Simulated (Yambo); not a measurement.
Yambo run on a free-standing BN monolayer (symmetry P-6m2, slab cell 13.0 Å high). The wavefunctions are PBEsol (Quantum ESPRESSO, PseudoDojo norm-conserving, 84 Ry, scalar-relativistic) ones on a 12×12×1 mesh (4 occupied bands); a = b = 2.5051 Å, c = 13.0000 Å, α = β = 90.00°, γ = 120.00°.

Yambo input:

```
rim_cut
HF_and_locXC
RandQpts= 1000000
RandGvec= 2 Ry
CUTGeo= "slab z"
EXXRLvcs= 84 Ry
VXCRLvcs= 336 Ry
% QPkrange
 1 | 1 | 4 | 5 |
 7 | 7 | 4 | 5 |
 19 | 19 | 4 | 5 |
%
```

k points by index: 1 = Γ, 7 = M, 19 = K.

The o-*.hf file then holds:

```
#    K-point    Band    Eo [eV]    Ehf [eV]    Vxc [eV]    Vnlxc [eV]
#
    1    4    -1.318275    -5.897517    -18.20774    -22.78698
    1    5    4.881061    7.362297    -3.959908    -1.478672
    7    4    -0.914961    -4.698705    -15.50058    -19.28432
    7    5    4.760993    9.804906    -10.95789    -5.913979
    19    4    0.000000    -3.454945    -16.46535    -19.92030
    19    5    4.652020    9.946951    -10.94035    -5.645417
```
Exchange alone, without screening.

Geometry relaxed with PBEsol.
